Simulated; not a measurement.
An unnamed-code run. Input:

Unnamed-code input:
```yaml
crystal:
  lattice:
    - [0.0, 2.771283, 2.771283]
    - [2.771283, 0.0, 2.771283]
    - [2.771283, 2.771283, 0.0]
  atoms:
    - { symbol: Ni, position: [0.0, 0.0, 0.0], spin: 2.0 }
    - { symbol: Si, position: [0.25, 0.25, 0.25], spin: 0.0 }
    - { symbol: Si, position: [0.75, 0.75, 0.75], spin: 0.0 }
kpoints:
  mp_grid: { grid: [8, 8, 8] }
basis: { xc_grid: 2 }
hamiltonian:
  xc: pbe
  pseudopotentials: { kind: paw }
magnetization: { spin_polarized: true }
scf:
  occupations: { method: gaussian, width: 0.05 }
relax:
  f_tol: 0.02
  max_steps: 150
  cell: {}
output: { eigenvalues: true, populations: true }
```

Output (shortened):

```
Relaxation: its limit of steps is 150 (relax.max_steps)
Pseudopotentials: kind: paw
Pseudopotential: Ni, paw, valence charge 18
Pseudopotential: Si, paw, valence charge 4
Functional definition: PBE
Crystal: 3 atoms, lattice volume = 42.567 Å³
Basis set: ecut = 420 eV, 869 PW (Γ), exchange–correlation on 54×54×54 points (8 copies of the dense FFT grid, shifted against one another)
Bands: 18, of which v1, the nominal top of the filled ones, is band 13 counted from 1 (12 counted from 0)
Symmetry: 48 space group operations
Space group: Fm-3m (ITA 225), of the structure as read, at distance tolerance 3.5e-5 Å
k-points: 29 of 512
Initial density: superposition of atomic densities (chi_scale 0.1, normalization cell)
Starting moments: Σ|m| = 2 μB on 1 of 3 sites
Initial wavefunctions: pseudopotential atomic-orbital guess
Eigensolver: davidson
Functional: x = pbe(κ = 0.804, μ = 0.2195149727645171), c = pbe(β = 0.06672455060314922)
Mixer restart at iter 1: flushing history
all-band conjugate gradients solve this SCF's bands
Mixer restart at iter 5: flushing history
WARN: the starting moments were not kept: the SCF closed with an absolute magnetisation of 2.7e-6 μB, where they sum to 2 μB in size (1 site) …
SCF 1 converged in 13 iterations: F = -7112.351504 eV  dr2 = 1.61e-9
relax step   1: F+E_penalty+E_count = -7112.35150431 eV  Δ(F+E_penalty+E_count) = +0.000e0 eV  max|allowed force component| = 2.776e-17 eV/Å  Δτ_max = 0.0000 Å  P = -6.344 GPa  Ω = 42.567 Å³  (13 SCF iters, dr2 threshold 1.00e-7 eV, accepted)
density extrapolation: transplant  |δρ|_rms = 1.465e-1 e/Å³  SAD shift = 2.658e-2 e/Å³
Crystal: 3 atoms, lattice volume = 41.348 Å³
Initial density: handed on by an earlier stage of this run
Starting moments: Σ|m| = 2 μB on 1 of 3 sites; this step starts from the density that it was given
Initial wavefunctions: those handed on with the density
the starting moments were not kept: the SCF closed with an absolute magnetisation of 6.6e-6 μB, where they sum to 2 μB in size (1 site) …
SCF 2 converged in 9 iterations: F = -7112.387537 eV  dr2 = 8.11e-8
relax step   2: F+E_penalty+E_count = -7112.38753660 eV  Δ(F+E_penalty+E_count) = -3.603e-2 eV  max|allowed force component| = 1.604e-16 eV/Å  Δτ_max = 0.0000 Å  P = -3.048 GPa  Ω = 41.348 Å³  energy of the carried Pulay correction = +2.684e-4 eV  (9 SCF …
density extrapolation: transplant  |δρ|_rms = 1.481e-1 e/Å³  SAD shift = 2.427e-2 e/Å³
Crystal: 3 atoms, lattice volume = 40.281 Å³
Basis set: ecut = 420 eV, 749 PW (Γ), exchange–correlation on 54×54×54 points (8 copies of the dense FFT grid, shifted against one another)
the starting moments were not kept: the SCF closed with an absolute magnetisation of 7.9e-6 μB, where they sum to 2 μB in size (1 site) …
SCF 3 converged in 9 iterations: F = -7112.397905 eV  dr2 = 1.09e-8
relax step   3: F+E_penalty+E_count = -7112.39790452 eV  Δ(F+E_penalty+E_count) = -1.037e-2 eV  max|allowed force component| = 1.488e-16 eV/Å  Δτ_max = 0.0000 Å  P = +0.099 GPa  Ω = 40.281 Å³  energy of the carried Pulay correction = +5.097e-4 eV  (9 SCF …
density extrapolation: transplant  |δρ|_rms = 1.495e-1 e/Å³  SAD shift = 7.564e-4 e/Å³
Crystal: 3 atoms, lattice volume = 40.313 Å³
the starting moments were not kept: the SCF closed with an absolute magnetisation of 7.6e-7 μB, where they sum to 2 μB in size (1 site) …
SCF 4 converged in 8 iterations: F = -7112.397906 eV  dr2 = 1.10e-9
relax step   4: F+E_penalty+E_count = -7112.39790627 eV  Δ(F+E_penalty+E_count) = -1.754e-6 eV  max|allowed force component| = 1.110e-16 eV/Å  Δτ_max = 0.0000 Å  P = -0.008 GPa  Ω = 40.313 Å³  energy of the carried Pulay correction = +5.022e-4 eV  (8 SCF …
Crystal: 3 atoms, lattice volume = 40.313 Å³
Initial wavefunctions: pseudopotential atomic-orbital guess (no wavefunctions were taken with the density)
the starting moments were not kept: the SCF closed with an absolute magnetisation of 7.0e-9 μB, where they sum to 2 μB in size (1 site) …
SCF 5 converged in 9 iterations: F = -7112.397439 eV  dr2 = 7.62e-12
relax step   5: F+E_penalty+E_count = -7112.39743925 eV  Δ(F+E_penalty+E_count) = +4.670e-4 eV  max|allowed force component| = 1.133e-16 eV/Å  Δτ_max = 0.0000 Å  P = -0.008 GPa  Ω = 40.313 Å³  stress off target by 8.31e-3 GPa  SCF on the basis re-selected at …
the relaxation's final electronic state is not compared with the one that a single-point calculation of its input finds at the relaxed geometry …
SCF converged after 9 iterations
Magnetization: 0.0000 μB (13.0000 up, 13.0000 down)
Absolute magnetization: 0.0000 μB (∫|ρ↑−ρ↓|, with the PAW one-centre terms)
Spin contamination: 0.0000 ħ² per cell (⟨S²⟩ above its minimum at these occupations)
Per-site moments (μB) at R_I (Å): [(3.878523061403047e-9, 0.9722125150632002), (6.664724266089101e-10, 0.9722125150632002), (6.664724997064339e-10, 0.9722125150632002)]
Free energy (F): -7112.397439 eV
Harris-Foulkes:  -7112.397439 eV  (|F-HF|=6.37e-12)
Internal energy: -7112.394391 eV  (E = F + TS)
E sigma→0 (E₀):  -7112.395915 eV
Entropy (-TS):   -0.003048 eV (-1.016 meV/atom)
Fermi energy:    12.825687 eV
--- Per-component energies (eV) ---
  E_band       = -351.088811
  E_kinetic    = 369.281672
  E_local      = -4932.230079  (includes V_loc(G=0)·N_el)
  E_nonlocal   = 679.376732
  E_hartree    = 2131.994345
  E_xc         = -198.845894
  E_vxc        = -207.919979  (∫ρ·V_xc dr)
  E_paw        = -2651.296613  (= ΣΔE_a)
  E_vpaw       = -523.586200  (= ΣTr[D̂ρ^β])
  E_aug_tail   = 0.000606  (compensation charges beyond the density's cutoff)
  E_ewald      = -2510.675160
  E_smearing   = -0.003048  (= −TS)
  E_closure    = 0.000000  (closes the sum)
  Σ components = -7112.397439   (vs F -7112.397439, Δ=0.00e0)
--- Forces (eV/Å), atoms counted from 1 ---
  atom   1  Ni     0.00000000     0.00000000     0.00000000
  atom   2  Si     0.00000000     0.00000000     0.00000000
  atom   3  Si     0.00000000     0.00000000     0.00000000
  max |Σ_I F_I| component: 5.55e-17 eV/Å
--- Stress (GPa, compression-positive) ---
       -0.008309       0.000000       0.000000
        0.000000      -0.008309       0.000000
        0.000000       0.000000      -0.008309
  P = ⅓ Tr σ = -0.0083 GPa (-0.083 kbar)
  The stress holds the Pulay correction. Without it, at fixed plane waves, as pw.x and ABINIT print it: P = -0.0506 GPa
  The stress includes an estimate of the error left by incomplete SCF convergence (largest component -0.0001 GPa).
--- Band table (eV; the first three rows and the last of 58) ---
  k-point 0 ↑: bands = ["-91.6305", "-52.0247", "-52.0247", "-52.0247", "-0.7527", "7.8404", "7.8404", "7.8404", "9.5206", "9.5206", "12.4617", "14.6121", "14.6121", "14.6121", "15.2144", "15.2144", "15.2144", "17.5972"]
  k-point 1 ↑: bands = ["-91.6305", "-52.0248", "-52.0247", "-52.0247", "-0.5247", "7.3630", "7.9116", "7.9116", "9.4814", "9.4814", "12.0357", "13.4419", "13.7971", "13.7971", "15.8808", "15.8808", "16.8788", "17.1423"]
  k-point 2 ↑: bands = ["-91.6305", "-52.0251", "-52.0247", "-52.0247", "0.1500", "6.1187", "8.0812", "8.0812", "9.4415", "9.4415", "10.5271", "12.8170", "12.8170", "13.9094", "15.3717", "15.3717", "16.3158", "18.3580"]
  k-point 28 ↓: bands = ["-91.6305", "-52.0252", "-52.0252", "-52.0250", "4.0937", "4.0937", "5.9624", "6.3429", "9.2964", "9.2964", "9.4281", "9.8449", "10.5665", "15.0980", "15.0980", "17.6083", "18.1386", "21.1777"]
  band table: 18 of 18 bands, residual norms ≤ 1.0e-3 eV
--- Relaxed structure (4 steps of the walk, 4 accepted, 1 SCFs on fresh bases) ---
  F+E_penalty+E_count = -7112.39743925 eV   max|allowed force component| = 1.133e-16 eV/Å   (the final SCF, on the basis selected at the relaxed cell)
to start a new deck from the relaxed geometry:
  cell:  # Å, volume = 40.3134 Å³
    - [0.0, 2.7214892474242993, 2.7214892474242993]
    - [2.7214892474242993, 0.0, 2.7214892474242993]
    - [2.7214892474242993, 2.7214892474242993, 0.0]
  atoms:
    - { symbol: Ni, position: [0.0, 0.0, 0.0] }
    - { symbol: Si, position: [0.25, 0.25, 0.25] }
    - { symbol: Si, position: [0.75, 0.75, 0.75] }
--- Löwdin populations: 3 sites ---
  site symbol       q [e]    m [muB]
     0     Ni     17.4768     0.0000
     1     Si      4.0803     0.0000
     2     Si      4.0803     0.0000
  spilling = 0.013946 (of n_electrons = 26.000000)
```

Cost: roughly 9 core-seconds on shared cores.

The PBE relaxation kept the symmetry of its start. The workflow began spin-polarised and lost its moments.

Potentials: the later of the program's two PAW sets.

The unnamed code is a plane-wave DFT program.
